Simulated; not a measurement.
LaAs:
```
CELL_PARAMETERS angstrom
      0.00000     3.03193     3.03193
      3.03193     0.00000     3.03193
      3.03193     3.03193     0.00000
ATOMIC_POSITIONS crystal
  La 0.00000 0.00000 0.00000
  As 0.50000 0.50000 0.50000
```

Relaxed with LDA.

Task: Decompose the optical modes at the zone centre into irreducible representations, and say which are infrared and Raman allowed.

Result: Point group m-3m: Γ_opt = T1u. Infrared: T1u. Raman: none.

Task: Assign frequencies (DFPT, the unnamed program at the LDA level (PAW)).

Result: T1u 134 cm⁻¹.

Space group Fm-3m (rock salt). The first step of the workflow began from a Materials Project structure, measured or hypothetical; the Crystallography Open Database files this formula in space group No. 225, but the cells were not matched. Its standing as an ambient phase is unchecked. Symmetry was held in the LDA relaxation; of distortions, only those at the zone centre were tested. As this level gives no gap, phonon frequencies hold no LO–TO term and depend on the k-mesh and smearing (Fermi–Dirac, 0.1 eV here). Scalar-relativistic: spin–orbit coupling is off unless named, which matters more the heavier the elements.

Potentials: the later of the program's two PAW sets.
